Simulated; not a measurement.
Input:

Input:
```yaml
crystal:
  lattice:
    - [4.8445113968, 0.0, 0.0]
    - [0.0, 4.8445113968, 0.0]
    - [0.0, 0.0, 7.7047720984]
  atoms:
    - { symbol: Te, position: [0.0299493312, 0.0299493312, 0.0] }
    - { symbol: Te, position: [0.4700506688, 0.5299493312, 0.75] }
    - { symbol: Te, position: [0.9700506688, 0.9700506688, 0.5] }
    - { symbol: Te, position: [0.5299493312, 0.4700506688, 0.25] }
    - { symbol: O, position: [0.2620185418, 0.1388372244, 0.1839827838] }
    - { symbol: O, position: [0.3611627756, 0.7620185418, 0.9339827838] }
    - { symbol: O, position: [0.7379814582, 0.8611627756, 0.6839827838] }
    - { symbol: O, position: [0.6388372244, 0.2379814582, 0.4339827838] }
    - { symbol: O, position: [0.7620185418, 0.3611627756, 0.0660172162] }
    - { symbol: O, position: [0.8611627756, 0.7379814582, 0.3160172162] }
    - { symbol: O, position: [0.2379814582, 0.6388372244, 0.5660172162] }
    - { symbol: O, position: [0.1388372244, 0.2620185418, 0.8160172162] }
kpoints:
  mp_grid: { grid: [6, 6, 4] }
  band_path:
    path:
      - [[0.0, 0.0, 0.0], [0.0, 0.5, 0.0], [0.5, 0.5, 0.0], [0.0, 0.0, 0.0], [0.0, 0.0, 0.5], [0.0, 0.5, 0.5], [0.5, 0.5, 0.5], [0.0, 0.0, 0.5]]  # Γ-X-M-Γ-Z-R-A-Z
      - [[0.0, 0.5, 0.0], [0.0, 0.5, 0.5]]  # X-R
      - [[0.5, 0.5, 0.0], [0.5, 0.5, 0.5]]  # M-A
      - [VBM, CBM]
    npoints: 12
hamiltonian:
  xc: r2scan
  pseudopotentials: { kind: paw }
scf:
  n_extra_bands: 24
  convergence: { dr2_threshold: 0.0000000001 }
  occupations: { method: fixed }
checkpoint: { write: static.run }
output:
  forces: true
  stress: true
  eigenvalues: true
  cutoff_correction: 700 eV
  dos:
    e_range: [-15.0, 12.0]
    de: 0.05
    nscf_kmesh: { grid: [9, 9, 6] }
    projected: { site_lists: { cell: [O, Te] } }
```

Output (shortened):

```
Pseudopotential: Te, paw, valence charge 16
Pseudopotential: O, paw, valence charge 6
Functional definition: r2SCAN
Crystal: 12 atoms, lattice volume = 180.826 Å³
Basis set: ecut = 500 eV, 4605 PW (Γ), exchange–correlation on 144×144×240 points (64 copies of the dense FFT grid, shifted against one another)
Bands: 80, of which v1, the nominal top of the filled ones, is band 56 counted from 1 (55 counted from 0)
Symmetry: 8 space group operations
Space group: P43212 (ITA 96), of the structure as read, at distance tolerance 5.7e-5 Å
k-points: 30 of 144 (time reversal used)
SCF iter   1: F=—  HF=-32519.641428 eV  |F-HF|=—  |Δ(HF+E_count)|=         —  Δρ=8.13e-3  dr2=1.21e-1  dr2_τ=5.62e-1  ethr=1.77e-3  ⟨swp⟩=4.9  Hψ=9183  notcnv=0  defer=651
preconditioner: auto → Resta (q_TF=auto, 2.519 Å⁻¹)
SCF iter   2: F=—  HF=-32519.834231 eV  |F-HF|=—  |Δ(HF+E_count)|=   1.93e-1  Δρ=4.86e-3  dr2=2.71e-2  dr2_τ=2.39e-3  ethr=1.08e-4  ⟨swp⟩=2.9  Hψ=3966  notcnv=0  defer=654
SCF iter   3: F=—  HF=-32519.833821 eV  |F-HF|=—  |Δ(HF+E_count)|=   4.11e-4  Δρ=1.15e-3  dr2=2.22e-3  dr2_τ=3.40e-4  ethr=2.42e-5  ⟨swp⟩=2.0  Hψ=2738  notcnv=0  defer=657
SCF iter   4: F=—  HF=-32519.833799 eV  |F-HF|=—  |Δ(HF+E_count)|=   2.20e-5  Δρ=2.58e-4  dr2=9.00e-5  dr2_τ=8.56e-6  ethr=1.99e-6  ⟨swp⟩=2.0  Hψ=2938  notcnv=0  defer=658
SCF iter   5: F=—  HF=-32519.833819 eV  |F-HF|=—  |Δ(HF+E_count)|=   2.01e-5  Δρ=1.13e-4  dr2=2.49e-5  dr2_τ=1.53e-6  ethr=8.03e-8  ⟨swp⟩=2.0  Hψ=3514  notcnv=0  defer=591
SCF iter   6: F=—  HF=-32519.833820 eV  |F-HF|=—  |Δ(HF+E_count)|=   8.91e-7  Δρ=2.52e-5  dr2=1.37e-6  dr2_τ=3.97e-8  ethr=2.22e-8  ⟨swp⟩=3.0  Hψ=3514  notcnv=0  defer=571
SCF iter   7: F=—  HF=-32519.833863 eV  |F-HF|=—  |Δ(HF+E_count)|=   4.30e-5  Δρ=5.22e-6  dr2=5.48e-8  dr2_τ=2.21e-9  ethr=1.23e-9  ⟨swp⟩=2.0  Hψ=2680  notcnv=0  defer=566
SCF iter   8: F=—  HF=-32519.833863 eV  |F-HF|=—  |Δ(HF+E_count)|=   3.39e-8  Δρ=9.25e-7  dr2=1.59e-9  dr2_τ=6.91e-11  ethr=4.90e-11  ⟨swp⟩=2.0  Hψ=2914  notcnv=0  defer=566
SCF iter   9: F=-32519.833863 eV  HF=-32519.833863 eV  |F-HF|=2.55e-11  |Δ(HF+E_count)|=  7.57e-10  Δρ=1.61e-7  dr2=3.51e-11  dr2_τ=2.63e-12  ethr=1.00e-12  ⟨swp⟩=13.1  Hψ=16817  notcnv=0
SCF 1 converged in 9 iterations: F = -32519.833863 eV  dr2 = 3.51e-11
NSCF: frozen V_eff on 40 k-points
NSCF: frozen V_eff on 40 k-points
NSCF: frozen V_eff on 40 k-points
NSCF: frozen V_eff on 40 k-points
NSCF: frozen V_eff on 9 k-points
NSCF: frozen V_eff on 15 k-points
NSCF: frozen V_eff on 22 k-points
NSCF: frozen V_eff on 22 k-points
NSCF: frozen V_eff on 14 k-points
NSCF: frozen V_eff on 22 k-points
NSCF: frozen V_eff on 124 k-points
NSCF: frozen V_eff on 60 k-points
SCF converged after 9 iterations
Free energy (F): -32519.833863 eV
Harris-Foulkes:  -32519.833863 eV  (|F-HF|=2.55e-11)
Internal energy: -32519.833863 eV  (E = F + TS)
E sigma→0 (E₀):  -32519.833863 eV
Estimated correction to a cutoff of 700 eV: -0.036701 eV
Fermi energy:    7.446297 eV
--- Per-component energies (eV) ---
  E_band       = -1221.311672
  E_kinetic    = 2135.194707
  E_local      = -7888.353463  (includes V_loc(G=0)·N_el)
  E_nonlocal   = -862.171010
  E_hartree    = 4232.899037
  E_xc         = -1044.895053
  E_vxc        = -1289.942326  (∫ρ·V_xc dr)
  E_paw        = -20029.045647  (= ΣΔE_a)
  E_vpaw       = -1864.342607  (= ΣTr[D̂ρ^β])
  E_aug_tail   = 0.008144  (compensation charges beyond the density's cutoff)
  E_vtau       = 82.496631  (kinetic-family band-sum trace: ∫τ·v_τ [+ j·A + Jᵃ·Aᵃ] dr)
  E_ewald      = -9064.354472
  E_core_change = 0.883895  (= ΣΔE_core)
  E_smearing   =  0.000000  (= −TS)
  E_closure    =  0.000000  (closes the sum)
  Σ components = -32519.833863   (vs F -32519.833863, Δ=0.00e0)
  [band-id]    e_kinetic+e_local+e_nonlocal+2·e_hartree+e_vxc+e_vpaw+e_augmentation_tail+e_vtau = -1221.311850   (vs E_band -1221.311672, Δ=-1.79e-4)
--- Forces (eV/Å), atoms counted from 1 ---
  atom   1  Te    -0.00189364    -0.00189364     0.00000000
  atom   2  Te     0.00189364    -0.00189364     0.00000000
  atom   3  Te     0.00189364     0.00189364     0.00000000
  atom   4  Te    -0.00189364     0.00189364     0.00000000
  atom   5  O      0.00101727     0.00077001     0.00163227
  atom   6  O     -0.00077001     0.00101727     0.00163227
  atom   7  O     -0.00101727    -0.00077001     0.00163227
  atom   8  O      0.00077001    -0.00101727     0.00163227
  atom   9  O      0.00101727    -0.00077001    -0.00163227
  atom  10  O     -0.00077001    -0.00101727    -0.00163227
  atom  11  O     -0.00101727     0.00077001    -0.00163227
  atom  12  O      0.00077001     0.00101727    -0.00163227
  max |Σ_I F_I| component: 1.37e-17 eV/Å
--- Stress (GPa, compression-positive) ---
        0.009576       0.000000       0.000000
        0.000000       0.009576       0.000000
        0.000000       0.000000       0.012856
  P = ⅓ Tr σ = 0.0107 GPa (0.107 kbar)
--- Band table (eV; the first three rows and the last of 30) ---
  k-point 0: bands = ["-30.9167", "-30.9004", "-30.9004", "-30.8911", "-30.8510", "-30.8500", "-30.8488", "-30.8488", "-30.7915", "-30.7914", "-30.7870", "-30.7870", "-30.7372", "-30.7341", "-30.7341", "-30.7318", "-30.6683", "-30.6615", "-30.6615", …
  k-point 1: bands = ["-30.9152", "-30.9058", "-30.8961", "-30.8916", "-30.8507", "-30.8498", "-30.8493", "-30.8489", "-30.7909", "-30.7907", "-30.7877", "-30.7876", "-30.7369", "-30.7352", "-30.7332", "-30.7320", "-30.6676", "-30.6635", "-30.6602", …
  k-point 2: bands = ["-30.9112", "-30.9112", "-30.8931", "-30.8931", "-30.8500", "-30.8500", "-30.8493", "-30.8493", "-30.7893", "-30.7893", "-30.7891", "-30.7891", "-30.7362", "-30.7362", "-30.7324", "-30.7324", "-30.6658", "-30.6658", "-30.6595", …
  k-point 29: bands = ["-30.9022", "-30.9022", "-30.9022", "-30.9022", "-30.8497", "-30.8497", "-30.8497", "-30.8497", "-30.7892", "-30.7892", "-30.7892", "-30.7892", "-30.7340", "-30.7340", "-30.7340", "-30.7340", "-30.6628", "-30.6628", "-30.6628", …
```

Cost: around 6 core-minutes (rough) on shared cores.

Space group P4_32_12. The first step of the workflow began from a Materials Project structure. The Crystallography Open Database files the formula under space group No. 19, 61, 92, 136. No. 96 is the enantiomorph of No. 92, and this cell is paratellurite (α-TeO₂) in its mirror-image form. The r²SCAN relaxation kept the symmetry of its start; whether a distortion lowers the energy is not shown. Spin–orbit coupling is left out wherever it is not named.

Potentials: the later of the program's two PAW sets.

The program is a plane-wave DFT code.
